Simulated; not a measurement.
An input:

Input:
```yaml
crystal:
  lattice:
    - [-1.90441218, 1.90441218, 3.810285031]
    - [1.90441218, -1.90441218, 3.810285031]
    - [1.90441218, 1.90441218, -3.810285031]
  atoms:
    - { symbol: Ir, position: [0.0, 0.0, 0.0] }
    - { symbol: Rh, position: [0.75, 0.25, 0.5] }
    - { symbol: Rh, position: [0.25, 0.75, 0.5] }
    - { symbol: Rh, position: [0.5, 0.5, 0.0] }
kpoints:
  mp_grid: { grid: [15, 15, 15] }
hamiltonian:
  xc: r2scan
  pseudopotentials: { kind: paw }
scf:
  occupations: { method: gaussian, width: 0.1 }
relax:
  f_tol: 0.01
  max_steps: 60
  cell: { stress_tol: 0.015 }
output: { eigenvalues: true }
```

### Question
How many symmetry operations and irreducible k-points will the run report?

### Answer
16 operations, 288 of 3375 k-points.

### Question
With a cutoff of 500 eV, how many plane waves at Γ?

### Answer
1401.

It took very roughly 3 core-minutes on shared server cores.

Space group I4/mmm. The workflow started from a Materials Project entry (that database holds measured and hypothetical structures alike); the Crystallography Open Database copy checked does not list it. With Ir and Rh taken as one species the cell has the higher symmetry Fm-3m, so it may be an ordered model of a mixed-site phase. Whether it is the stable phase at ambient conditions was not checked. Symmetry was held in the r²SCAN relaxation; its stability against distortions is not shown here. The run is not spin-polarised. Scalar-relativistic: spin–orbit coupling is off unless named, which matters more the heavier the elements.

Potentials: the later of the program's two PAW sets.

The program is a plane-wave DFT code.
